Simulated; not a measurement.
Phonons of a relaxed structure of Al by density-functional perturbation theory (low response-accuracy setting, no LO–TO term) at Γ and zone-boundary points with q components 0 or ½ of the primitive reciprocal vectors. Computed with r2SCAN (plane waves to 500 eV, PAW, scalar-relativistic). Γ-centred k-mesh 20×20×20, Fermi–Dirac smearing 0.05 eV. The values are rounded to 5 cm⁻¹; in metals and narrow-gap cells they move by 10 % and more with mesh and smearing.

```
Al
1.0
    0.00000     1.99536     1.99536
    1.99536     0.00000     1.99536
    1.99536     1.99536     0.00000
Al
1
Cartesian
  0.00000   0.00000   0.00000
```

Space group Fm-3m (No. 225), fcc (Cu type).

Question: Is this structure dynamically stable at those wavevectors?

Answer: No instability shows at these points (nothing beyond 15i cm⁻¹, the threshold used here). Other wavevectors were not sampled, so this does not prove stability.

Question: Give the phonon wavenumbers.

Answer: 
```tsv
q	wavenumbers (cm⁻¹; i marks imaginary)
Γ	0 (×3)
L (½, 0, 0)	160 (×2), 350
X (½, ½, 0)	220 (×2), 350
```

No spin polarisation in the result.
